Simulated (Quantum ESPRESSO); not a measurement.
Field gradients of Cs$_{3}$InCl$_{6}$ from a PBE PAW density (pw.x of a modified build of Quantum ESPRESSO, JTH datasets) with the all-electron reconstruction of Petrilli and co-workers. The input of pw.x:

```
&CONTROL
  calculation = 'scf'
  prefix = 'x'
  pseudo_dir = './pseudo'
  outdir = './out'
  tprnfor = .true.
/
&SYSTEM
  ibrav = 0
  nat = 10
  ntyp = 3
  ecutwfc = 50
  ecutrho = 200
  occupations = 'fixed'
  nbnd = 45
/
&ELECTRONS
  conv_thr = 1e-11
/
ATOMIC_SPECIES
Cs 132.905 Cs.GGA_PBE-JTH.UPF
In 114.818 In.GGA_PBE-JTH.UPF
Cl 35.450 Cl.GGA_PBE-JTH.UPF
CELL_PARAMETERS angstrom
    0.000000000000     5.815495000000     5.815495000000
    5.815495000000     0.000000000000     5.815495000000
    5.815495000000     5.815495000000     0.000000000000
ATOMIC_POSITIONS crystal
Cs     0.750000000000     0.750000000000     0.750000000000
Cs     0.250000000000     0.250000000000     0.250000000000
Cs     0.500000000000     0.500000000000     0.500000000000
In     0.000000000000     0.000000000000    -0.000000000000
Cl     0.780830000000     0.219170000000     0.219170000000
Cl     0.219170000000     0.780830000000     0.780830000000
Cl     0.219170000000     0.780830000000     0.219170000000
Cl     0.780830000000     0.219170000000     0.780830000000
Cl     0.219170000000     0.219170000000     0.780830000000
Cl     0.780830000000     0.780830000000     0.219170000000
K_POINTS automatic
4 4 4 0 0 0
```
The geometry is a computed Materials Project entry, not a measured one. It is Cs3InCl6 in Fm-3m; whether this form has been observed was not checked. Stability against distortions was not tested.

Vzz is the sum of three terms, each taken along its main axis: the smooth valence density, the ions (nucleus and frozen core) with the augmentation charges of all other spheres, and the all-electron minus smooth density in the atom's own sphere. The split hangs on the datasets.  Cores are frozen. Against all-electron runs on small test molecules, this scheme's |Vzz| missed by −3 to −9 % on Cl.

```csv
site,smooth valence density,ions and other spheres,own sphere,Vzz (a.u.)
"Cl (atoms 5, 6, 7, 8, 9, 10)",-0.129,0.213,___,___
```

**Question.** Complete the blanks.

**Answer.** 
- Cl (atoms 5, 6, 7, 8, 9, 10), own sphere: 1.053
- Cl (atoms 5, 6, 7, 8, 9, 10), Vzz (a.u.): 1.138
